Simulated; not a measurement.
# Structure search for LiTi2O4

These are results of DFT PBE, scalar-relativistic, plane waves, PAW, not measurements. Settings: cutoff 420 eV, Γ-centred meshes spaced at most about 0.3 Å⁻¹, and about 0.25 Å⁻¹ or finer for metals (2π included), Gaussian smearing. Spin is collinear in cells that carry moments; the others ran without spin or lost their moments.

Formation energies are uncorrected and refer to the elements' standard structures at the same level (O₂ as a molecule).

Temperature and zero-point effects are left out. Only the structures computed here compete, so a lower one can exist. Weakly bound directions are ill-defined at this level, which has no dispersion term (R-3m), and this can change margins and order among such cells. In P6/mmm, P4/mmm an odd number of electrons in the primitive cell allows no gap without spin; a larger cell or a magnetic state could open one. Another magnetic order may lie lower.

Invented guesses and database cells were relaxed alike, and ends that match in structure, energy and magnetic state were merged. ΔE counts from the first row. Coordination counts O atoms around Li and Ti (those within 1.25 times the shortest such distance or 1.15 times the sum of covalent radii; the shortest distance is added where it is long for a bond). The ends were matched against large subsets of the Crystallography Open Database and the Materials Project, so a missing match doesn't prove that a structure is unreported.

```
#              reached from     type and space group  atoms  Å³/atom            coordination  ΔE (meV/atom)  gap on mesh (eV)          moments                    in databases
1  a Materials Project cell  spinel, Fd-3m (No. 227)     14     10.7              Li 4, Ti 6              0              0.00             none  Materials Project, matches COD
2               random cell         P6/mmm (No. 191)      7     16.8              Li 2, Ti 3           1008              0.00             none                        no match
3               random cell         P4/mmm (No. 123)      7     21.2  Li 16 from 4.1 Å, Ti 4           1229              0.00             none                        no match
4               random cell           R-3m (No. 166)      7     15.3   Li 6 from 2.5 Å, Ti 3           1423              0.00  opposed, 0.2 μB                        no match
```

The lowest: Space group Fd-3m (No. 227), cubic, a = 8.443 Å. Around Li lie 4 O at 2.01 Å; Ti is surrounded by 6 O at 2.01 Å; around O lie 3 Ti at 2.01 Å and 1 Li at 2.01 Å. Its energy over the elements is −2.86 eV/atom. It is a structure that the Crystallography Open Database (COD) lists.

```cif
data_structure
_symmetry_space_group_name_H-M 'Fd-3m:1'
_symmetry_Int_Tables_number 227
_cell_length_a 8.4432
_cell_length_b 8.4432
_cell_length_c 8.4432
_cell_angle_alpha 90.000
_cell_angle_beta 90.000
_cell_angle_gamma 90.000
_cell_volume 601.90
loop_
_atom_site_label
_atom_site_type_symbol
_atom_site_symmetry_multiplicity
_atom_site_Wyckoff_symbol
_atom_site_fract_x
_atom_site_fract_y
_atom_site_fract_z
_atom_site_occupancy
Li1 Li 8 b 0.25000 0.75000 0.25000 1
Ti1 Ti 16 c 0.12500 0.12500 0.12500 1
O1 O 32 e 0.88750 0.11250 0.11250 1
```

The second: Space group P6/mmm (No. 191), hexagonal, a = 6.279 Å, c = 3.442 Å. Around Li lie 2 O at 1.72 Å; Ti has 3 O at 1.81 Å; O on a site of symmetry mmm is surrounded by 2 Ti at 1.81 Å; O on a site of symmetry 6/mmm has 2 Li at 1.72 Å. Counting O atoms around Li and Ti, the first has Li 4, Ti 6 and the second has Li 2, Ti 3. Cells relaxed within their symmetry can be saddle points. Some types were kept out of the candidates beforehand, so the set may lack a known form.
